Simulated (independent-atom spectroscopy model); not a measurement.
Data sheet for LuVO₄ from an independent-atom model

Density 6.213 g/cm³ (from a cell in the Crystallography Open Database); formula mass 290 g/mol; mass fractions Lu 60.4 %, V 17.6 %, O 22.1 %.

**Electron-excited X-ray lines.** Simulated for a thin foil from relativistic binary-encounter-Bethe cross sections with tabulated yields, Coster-Kronig feeding and branching; no absorption or detector response. Only a fixed set of main lines is modelled (Kα, Kβ; from Sc Lℓ, Lη, Lα, Lβ1-4,6,15, Lγ1-3; from Gd Mα and Mβ, which are rough), and Siegbahn partners within 80 eV are merged at their weighted mean. Lines under 0.5 % are left out.

Conditions: 200 keV beam, spectrum up to 10 keV.

| energy (keV) | assignment | relative intensity |
| --- | --- | --- |
| 0.446 | V Lℓ | 4.8 |
| 0.454 | V Lη | 1.6 |
| 0.511 | V Lα1,2 | 19.0 |
| 0.518 | V Lβ1 | 6.6 |
| 0.525 | O Kα1,2 | 100.0 |
| 0.590 | V Lβ3,4 | 1.7 |
| 1.582 | Lu Mα1,2 | 84.1 |
| 1.633 | Lu Mβ | 23.4 |
| 4.950 | V Kα1,2 | 50.5 |
| 5.427 | V Kβ1,3 | 6.7 |
| 6.753 | Lu Lℓ | 2.1 |
| 7.650 | Lu Lα1,2 | 46.9 |
| 7.857 | Lu Lη | 0.54 |
| 8.607 | Lu Lβ4 | 3.9 |
| 8.709 | Lu Lβ1 | 20.3 |
| 8.847 | Lu Lβ3 | 5.1 |
| 9.048 | Lu Lβ2,15 | 8.1 |

**Electron mean free paths.** Computed with TPP-2M (inelastic) and free-atom Dirac partial waves (elastic, transport); the effective attenuation length for overlayers is L = λ(1 − 0.738 ω) with albedo ω = λ/(λ + λ_tr). The TPP-2M gap parameter is set to 0, which shortens the paths if the solid is an insulator. Both formulas are extrapolated above 2 keV.

TPP-2M valence count per formula unit: 38; free-electron plasmon energy 26.0 eV.

| energy (eV) | inelastic λ (nm) | elastic (nm) | transport (nm) | albedo | attenuation length (nm) |
| --- | --- | --- | --- | --- | --- |
| 100 | 0.488 | 0.284 | 0.743 | 0.396 | 0.345 |
| 160 | 0.567 | 0.371 | 1.17 | 0.326 | 0.431 |
| 300 | 0.788 | 0.536 | 2.06 | 0.276 | 0.627 |
| 500 | 1.10 | 0.724 | 3.23 | 0.253 | 0.892 |
| 1400 | 2.34 | 1.35 | 9.82 | 0.192 | 2.01 |
| 8000 | 9.65 | 4.35 | 108 | 0.082 | 9.07 |
| 8530 | 10.2 | 4.55 | 119 | 0.079 | 9.59 |
| 10000 | 11.7 | 5.07 | 150 | 0.072 | 11.0 |

**X-ray fluorescence.** Simulated primary fluorescence of a thick homogeneous sample (Sherman equation, xraylib cascade cross sections); no secondary enhancement or detector response. Only a fixed set of main lines is modelled (Kα, Kβ; from Sc Lℓ, Lη, Lα, Lβ1-4,6,15, Lγ1-3; from Gd Mα and Mβ, which are rough), and Siegbahn partners within 80 eV are merged at their weighted mean. Lines under 1 keV or 0.3 % are left out.

Conditions: 15 keV photons, incidence 45°, take-off 45° from the surface.

```tsv
energy (keV)	assignment	relative intensity	depth (μm)
1.582	Lu Mα1,2	2.7	0.76
1.633	Lu Mβ	0.48	0.45
4.950	V Kα1,2	13.2	2.7
5.427	V Kβ1,3	2.1	3.3
6.753	Lu Lℓ	3.6	4.0
7.650	Lu Lα1,2	100.0	4.9
7.857	Lu Lη	1.7	5.1
8.607	Lu Lβ4	11.8	5.9
8.709	Lu Lβ1	76.1	6.0
8.738	Lu Lβ6	1.3	6.0
8.847	Lu Lβ3	16.0	6.2
9.048	Lu Lβ2,15	22.2	6.3
10.144	Lu Lγ1	11.1	4.9
10.490	Lu Lγ2,3	4.9	4.3
```

The depth is the 1/e sampling depth of each line in this geometry.

**Photoelectron survey.** Simulated without chemical shifts from Dirac-Slater cross sections, dipole angular factors and TPP-2M paths; analyser transmission is flat. The TPP-2M gap parameter is set to 0, which shortens the paths if the solid is an insulator. Listed are full shells bound by more than 14 eV, with kinetic energy above 150 eV and area above 1 % of the strongest (a doublet is listed only if both partners pass the cuts on binding and kinetic energy, and then whole if its stronger partner passes 1 %); Auger lines and the 2s levels of N, O and F are left out, and shallow levels are bands in real solids.

Conditions: photon energy 1486.7 eV, 54.7° between source and analyser.

```tsv
binding energy (eV)	assignment	relative intensity
26.7	Lu 5p3/2	7.6
33.6	Lu 5p1/2	3.6
37.2	V 3p	11.6
57.3	Lu 5s	3.8
66.3	V 3s	6.2
196.3	Lu 4d5/2	91.2
206.1	Lu 4d3/2	63.0
359.2	Lu 4p3/2	46.6
412.4	Lu 4p1/2	19.2
506.8	Lu 4s	15.4
512.1	V 2p3/2	54.1
519.8	V 2p1/2	27.8
532.0	O 1s	100.0
626.7	V 2s	28.7
```
